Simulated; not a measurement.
With r²SCAN in a plane-wave PAW code, CdTe in the wurtzite structure (P6_3mc) relaxes to a = 4.633 Å, c = 7.596 Å. Cd has 4 nearest neighbours from 2.84 Å (tetrahedral); Te has 4 nearest neighbours from 2.84 Å (tetrahedral). Its formation energy from the elements is -0.56 eV/atom, with no fitted shifts.

It is gapped at this level: 1.21 eV (direct). The valence maximum lies at Γ and the conduction minimum at Γ. HSE06 on the same cell gives 1.55 eV. Gap from r²SCAN with spin–orbit coupling: 0.94 eV. The electron mass is 0.086, 0.097, 0.097 mₑ (principal values).

The bulk modulus is 40.0 GPa. The relaxed-ion elastic constants in GPa are C11 = 59.3, C12 = 33.1, C13 = 26.6, C33 = 69.4, C44 = 11.5. The elastic constants imply a Debye temperature near 159 K. Without the LO–TO term the highest mode at Γ lies at 142 cm⁻¹. Bader charges are Cd +0.62, Te -0.62 e.

The workflow started from a Materials Project entry (that database holds measured and hypothetical structures alike); the Crystallography Open Database copy checked does not list it. It is not the phase usual at ambient conditions (space group No. 216). Symmetry was held in the r²SCAN relaxation; whether a distortion lowers the energy is not shown. The references are the lowest solids computed at this level, not always the standard phases. Scalar-relativistic: spin–orbit coupling is off unless named, which matters more the heavier the elements.

Potentials: the earlier of the program's two PAW sets. The files were generated under PBE; for other functionals the program regenerates the frozen cores, and for LDA and PBEsol the local potential too.
